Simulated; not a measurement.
CaSe (rock salt, Fm-3m) at seven volumes, PBEsol (plane waves, PAW), scaled uniformly. One row is withheld.

```json
[
 {"V (Å³/atom)": "22.988", "P (GPa)": "5.96", "gap on the k-mesh (eV)": "1.60"},
 {"V (Å³/atom)": "23.746", "P (GPa)": "3.66", "gap on the k-mesh (eV)": "1.70"},
 {"V (Å³/atom)": "24.504", "P (GPa)": "1.69", "gap on the k-mesh (eV)": "1.80"},
 {"V (Å³/atom)": "25.262", "P (GPa)": "0.00", "gap on the k-mesh (eV)": "1.88"},
 {"V (Å³/atom)": "26.020", "P (GPa)": "-1.45", "gap on the k-mesh (eV)": "1.95"},
 {"V (Å³/atom)": "26.778", "P (GPa)": "-2.69", "gap on the k-mesh (eV)": "2.02"},
 {"V (Å³/atom)": "27.536", "P (GPa)": "?", "gap on the k-mesh (eV)": "?"}
]
```

Fit the shown pressures and predict the withheld one.

P = (3/2)B₀(x^(7/2) − x^(5/2))[1 + (3/4)(B′ − 4)(x − 1)] with x = (V₀/V)^(2/3). Least squares on the six rows gives V₀ = 25.262 Å³/atom, B₀ = 52.1 GPa, B′ = 4.10. At V = 27.536, x = 0.9442 and P = -3.76 GPa. The run itself gave -3.75 GPa.

Do the same for the gap.

A parabola in y = ln(V/V₀) gives E_g = 1.88 + (2.6)y + (-4)y² eV; at y = 0.0862 that is 2.08 eV. The run gave 2.08 eV.

The PBEsol relaxation kept the symmetry of its start. Scalar-relativistic: spin–orbit coupling is off unless named, which matters more the heavier the elements.

Potentials: the later of the program's two PAW sets.
